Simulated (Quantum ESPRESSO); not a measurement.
# SnO2: field gradients at the nuclei

```xyz
12
Lattice="4.7351 0.0000 0.0000 0.0000 5.7509 0.0000 0.0000 0.0000 5.2471" Properties=species:S:1:pos:R:3 pbc="T T T"
Sn     2.3676     3.8269     3.9353
Sn     2.3676     1.9240     1.3118
Sn     0.0000     4.7994     1.3118
Sn     0.0000     0.9515     3.9353
O      3.4581     3.4915     0.4124
O      1.2770     2.2594     4.8347
O      3.6446     5.1349     3.0360
O      1.0906     0.6160     2.2111
O      1.0906     5.1349     4.8347
O      3.6446     0.6160     0.4124
O      1.2770     3.4915     2.2111
O      3.4581     2.2594     3.0360
```
The geometry is a computed Materials Project entry, not a measured one. It is SnO2 in Pbcn; whether this form has been observed was not checked. Stability against distortions was not tested.

Principal values are ordered |Vxx| ≤ |Vyy| ≤ |Vzz|, η = (Vxx − Vyy)/Vzz, and C_Q = eQVzz/h is given by its size. Cores are frozen. Against all-electron runs on small test molecules, this scheme's |Vzz| missed by −2 to +6 % on O. Sn had no test against all-electron runs. Spin–orbit coupling is left out, a limit on Sn.

Quadrupole moments taken as inputs (sizes, barn, from the tables of PySCF and pymatgen): ¹⁷O 0.0256.

Question: What do the calculations give at each independent site (field gradients by PBE PAW (JTH datasets; density from pw.x of a modified build of Quantum ESPRESSO, gradients reconstructed from it by a script), 22.5 Ha, k-mesh 5×4×4 through Γ)?

Answer: 
```json
[
 {"site": "Sn (atoms 1, 2, 3, 4)", "site symmetry": "2", "Vzz (a.u.)": "-0.273", "η_Q": "0.58", "∣C_Q∣ (MHz)": "–"},
 {"site": "O (atoms 5, 6, 7, 8, 9, 10, …)", "site symmetry": "1", "Vzz (a.u.)": "-1.093", "η_Q": "0.41", "∣C_Q∣ (MHz)": "6.57 (¹⁷O)"}
]
```
